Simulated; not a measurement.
BiClO:
Space group P4/nmm, origin choice 1 (No. 129); a = b = 3.9095 Å, c = 8.1519 Å, α = β = γ = 90.00°

```json
[
 {"atom": "Bi", "site": "2c", "symmetry": "4mm", "x": "0.5000", "y": "0.0000", "z": "0.1568"},
 {"atom": "Cl", "site": "2c", "symmetry": "4mm", "x": "0.0000", "y": "0.5000", "z": "0.3277"},
 {"atom": "O", "site": "2a", "symmetry": "-4m2", "x": "0.0000", "y": "0.0000", "z": "0.0000"}
]
```

Relaxed with PBE.

Task: Which orbitals make up the states near the band edges in DFT-PBE with PAW potentials?

Result: Top 1 eV of the valence band: Cl 3p 62 %, O 2p 30 %, Bi 6s 5 %. Bottom 1 eV of the conduction band: Bi 6p 74 %, O 2s 8 %, O 2p 6 %. Projections are on Löwdin-orthogonalised atomic valence shells; empty p or d shells of many metals are not among them.

Task: Tabulate the density of states.

Result: States/eV per cell of 6 atoms, in 0.25 eV bins, energy from the valence-band maximum.

```csv
E (eV),total,Cl 3p,O 2p,Bi 6p
-7.85,0.65,0.03,0.04,0.01
-7.60,0.57,0.02,0.03,0.01
-7.35,0.52,0.02,0.01,0.01
-7.10,0.37,0.01,0.00,0.01
-6.85,0.00,0.00,0.00,0.00
-6.60,0.00,0.00,0.00,0.00
-6.35,0.00,0.00,0.00,0.00
-6.10,0.00,0.00,0.00,0.00
-5.85,0.00,0.00,0.00,0.00
-5.60,0.00,0.00,0.00,0.00
-5.35,0.00,0.00,0.00,0.00
-5.10,0.00,0.00,0.00,0.00
-4.85,0.00,0.00,0.00,0.00
-4.60,1.77,0.18,1.00,0.51
-4.35,4.45,0.45,2.65,1.21
-4.10,3.70,0.50,2.07,1.03
-3.85,2.39,0.33,1.37,0.62
-3.60,2.31,0.34,1.34,0.56
-3.35,1.63,0.30,0.87,0.40
-3.10,4.08,0.92,1.94,1.01
-2.85,4.68,1.35,2.01,1.11
-2.60,3.96,1.21,1.71,0.89
-2.35,3.38,1.10,1.52,0.67
-2.10,4.64,1.61,2.05,0.81
-1.85,4.33,1.52,1.98,0.65
-1.60,4.54,2.13,1.78,0.47
-1.35,6.65,4.26,1.87,0.32
-1.10,11.25,7.56,3.25,0.22
-0.85,12.95,8.51,3.94,0.20
-0.60,9.18,5.79,2.84,0.13
-0.35,7.63,4.42,2.15,0.19
-0.10,2.46,1.19,0.83,0.06
0.15,0.00,0.00,0.00,0.00
0.40,0.00,0.00,0.00,0.00
0.65,0.00,0.00,0.00,0.00
0.90,0.00,0.00,0.00,0.00
1.15,0.00,0.00,0.00,0.00
1.40,0.00,0.00,0.00,0.00
1.65,0.00,0.00,0.00,0.00
1.90,0.00,0.00,0.00,0.00
2.15,0.00,0.00,0.00,0.00
2.40,0.00,0.00,0.00,0.00
2.65,0.02,0.00,0.00,0.01
2.90,0.19,0.00,0.01,0.14
3.15,0.31,0.01,0.02,0.23
3.40,0.53,0.02,0.04,0.39
3.65,1.65,0.13,0.09,1.18
3.90,3.40,0.35,0.20,2.34
4.15,2.61,0.24,0.23,1.78
4.40,3.64,0.31,0.47,2.36
4.65,3.92,0.30,0.55,2.62
4.90,2.83,0.19,0.41,1.98
5.15,5.81,0.30,0.90,4.19
5.40,5.51,0.36,0.93,3.79
5.65,4.03,0.25,0.77,2.69
5.90,4.74,0.32,0.85,3.20
6.15,3.73,0.30,0.70,2.46
6.40,4.10,0.38,0.84,2.59
6.65,0.70,0.04,0.12,0.48
6.90,0.26,0.01,0.05,0.18
7.15,0.00,0.00,0.00,0.00
7.40,0.00,0.00,0.00,0.00
```

The first step of the workflow began from a Materials Project structure, measured or hypothetical; the Crystallography Open Database files this formula in space group No. 129, but the cells were not matched. Whether it is the stable phase at ambient conditions was not checked. The cell was relaxed with PBE under the symmetry of its start; its stability against distortions is not shown here. A crystal of weakly bound layers computed without a dispersion correction: the cell and the soft elastic constants depend strongly on that. Spin–orbit coupling is left out wherever it is not named.

Potentials: the later of the program's two PAW sets.
